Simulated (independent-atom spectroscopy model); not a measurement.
# X-ray reflectivity of In₂O₃ / Si

Simulated: specular X-ray reflectivity by Parratt recursion with Névot-Croce roughness and Henke factors; no beam divergence or background; θ is the grazing angle of incidence, not 2θ. Photon energy 8047.8 eV; layers from the top.

| layer | density (g/cm³) | thickness (nm) | roughness of its top (nm) |
| --- | --- | --- | --- |
| In₂O₃ | 7 | 12.3 | 0.4 |
| Si | 2.33 | substrate | 0.78 |

(θ (°), log₁₀ R): (0.100, -0.02), (0.150, -0.03), (0.200, -0.05), (0.250, -0.08), (0.300, -0.15), (0.350, -0.27), (0.400, -0.55), (0.450, -1.12), (0.500, -2.05), (0.550, -1.91), (0.600, -1.71), (0.650, -1.78), (0.700, -2.06), (0.750, -2.54), (0.800, -3.07), (0.850, -2.90), (0.900, -2.68), (0.950, -2.66), (1.000, -2.79), (1.050, -3.08), (1.100, -3.49), (1.150, -3.68), (1.200, -3.52), (1.250, -3.40), (1.300, -3.41), (1.350, -3.55), (1.400, -3.79), (1.450, -4.06), (1.500, -4.16), (1.550, -4.09), (1.600, -4.03), (1.650, -4.05), (1.700, -4.17), (1.750, -4.35), (1.800, -4.53), (1.850, -4.61), (1.900, -4.60), (1.950, -4.59), (2.000, -4.63), (2.050, -4.73)

The reflectivity stays below one half from 0.4° on. Away from its ends the grid shows 4 minima deeper than 0.02 in log₁₀ R, and log₁₀ R is -4.7 at 2.05°.
